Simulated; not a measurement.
Ni:
```cif
data_Ni
_chemical_formula_sum 'Ni1'
_space_group_name_H-M_alt 'P 1'
_space_group_IT_number 1
_cell_length_a 2.46104
_cell_length_b 2.46104
_cell_length_c 2.46104
_cell_angle_alpha 60.000
_cell_angle_beta 60.000
_cell_angle_gamma 60.000
loop_
_space_group_symop_operation_xyz
  'x, y, z'
loop_
_atom_site_label
_atom_site_type_symbol
_atom_site_fract_x
_atom_site_fract_y
_atom_site_fract_z
_atom_site_occupancy
Ni1 Ni 0.00000 0.00000 0.00000 1
```
The run started spin-polarised and ended ferromagnetic.

Relaxed with r²SCAN.

Q: Tabulate the valence density and the electron localisation function along the shortest Ni–Ni contact (2.46 Å), DFT-r²SCAN with PAW potentials.

A: 

```
distance from Ni (Å)  density (e/Å³)   ELF
--------------------  --------------  ----
0.25                           36.20  0.94
0.37                           18.57  0.78
0.49                            8.08  0.50
0.62                            3.33  0.29
0.74                            1.44  0.20
0.86                            0.71  0.17
0.98                            0.45  0.17
1.11                            0.36  0.21
1.23                            0.33  0.25
1.35                            0.36  0.21
1.48                            0.45  0.17
1.60                            0.71  0.17
1.72                            1.44  0.20
1.85                            3.33  0.29
1.97                            8.08  0.50
2.09                           18.57  0.78
2.21                           36.20  0.94
```

The density is the valence pseudo-density with augmentation charge, so density and ELF within about 1 Å of a nucleus are not all-electron values.

Space group Fm-3m (fcc (Cu type)). Symmetry was held in the r²SCAN relaxation. Magnetic state: ferromagnetic, chosen from 3 collinear starts compared on coarse meshes (ties went to the first, and starts can fall back to one state), not a proven ground state. Textbook magnetic order: ferromagnetic. Other orbital occupations within this spin state were not tried. For itinerant 3d metals, meta-GGAs of the SCAN family and hybrids are commonly reported to give too large moments.

Potentials: the earlier of the program's two PAW sets. The files were generated under PBE; for other functionals the program regenerates the frozen cores, and for LDA and PBEsol the local potential too.
